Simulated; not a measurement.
CdTe:
```
CdTe
1.0
   12.13039     0.00000     0.00000
    0.00000     4.27498     0.00000
    0.00000     0.00000     4.27567
Cd Te
4 4
Cartesian
  1.51643   1.06874   1.06842
  4.54876   3.20623   3.20625
 10.61396   3.20623   3.20725
  7.58163   1.06874   1.06942
 10.61416   1.06874   1.06924
  7.58142   3.20623   3.20708
  1.51623   3.20623   3.20642
  4.54897   1.06874   1.06859
```

Relaxed with r²SCAN+D4.

Q: Map the valence electron density (e/Å³), cut off at 5 on the plane through (0.125, 0.250, 0.250) spanned by u = [0, 1, 0] and v = [0, 0, 1] in lattice vectors, from plane-wave PAW r²SCAN+D4.

A: x is the fraction of u, y of v (the angle between them is 90°; rows are the nearest grid lines); atoms in the plane: Cd at (0.00, 0.00), Te at (0.50, 0.50).
```
|9999300000000000039999|
|9999200000000000029999|
|9995100000000000015999|
|9952000000000000002599|
|3210000000000000000123|
|0000000000000000000000|
|0000000001111000000000|
|0000000112332110000000|
|0000000138998310000000|
|0000001289999821000000|
|0000001399999931000000|
|0000001399999931000000|
|0000001289999821000000|
|0000000138998310000000|
|0000000112332110000000|
|0000000001111000000000|
|0000000000000000000000|
|3210000000000000000123|
|9952000000000000002599|
|9995100000000000015999|
|9999200000000000029999|
|9999300000000000039999|
```
Scale: ten equal steps from 0.061 (start of '0') to 5.00 (end of '9'), in the order '0123456789'; x runs from 0.000 to 1.00, y from 0.000 (bottom) to 1.00 (top).

The density is the valence pseudo-density with augmentation charge, so density and ELF within about 1 Å of a nucleus are not all-electron values.

Space group I4/mmm (nearly rock salt). The start of the workflow was typed in or built on a structure type; the Crystallography Open Database files this formula in space group No. 225, but the cells were not matched. It is not the phase usual at ambient conditions (space group No. 216). The cell lies within 0.08 Å of space group Fm-3m (rock salt), so the lower symmetry may be a remainder of the relaxation. The r²SCAN+D4 relaxation kept the symmetry of its start; its stability against distortions is not shown here. Scalar-relativistic: spin–orbit coupling is off unless named, which matters more the heavier the elements.

Potentials: the later of the program's two PAW sets.
